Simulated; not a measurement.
A starting guess for BeAg:

```
CELL_PARAMETERS angstrom
      3.00568     0.00000     0.00000
      0.00000     3.00568     0.00000
      0.00000     0.00000     3.00568
ATOMIC_POSITIONS crystal
  Be 0.00000 0.00000 0.00000
  Ag 0.50000 0.50000 0.50000
```

Task: What pressure does r²SCAN in a plane-wave PAW code find here?

Result: -8.1 GPa.

Task: Cell and atoms are relaxed under the start's symmetry. What changes?

Result: The volume shrinks by 7.3 % and the energy changes by -27 meV/atom; space group Pm-3m. Structure at the end of this first relaxation, on a coarse k-mesh:
```
CELL_PARAMETERS angstrom
      2.93118     0.00000     0.00000
      0.00000     2.93118     0.00000
      0.00000     0.00000     2.93118
ATOMIC_POSITIONS crystal
  Be 0.00000 0.00000 0.00000
  Ag 0.50000 0.50000 0.50000
```

The start of the workflow was typed in or built on a structure type; neither database checked (COD, Materials Project) lists it. Its standing as an ambient phase is unchecked. The r²SCAN relaxation kept the symmetry of its start; its stability against distortions is not shown here. No spin polarisation was allowed. Its formation energy is positive at this level, so the cell may be metastable or incomplete.

Potentials: the earlier of the program's two PAW sets. The files were generated under PBE; for other functionals the program regenerates the frozen cores, and for LDA and PBEsol the local potential too.
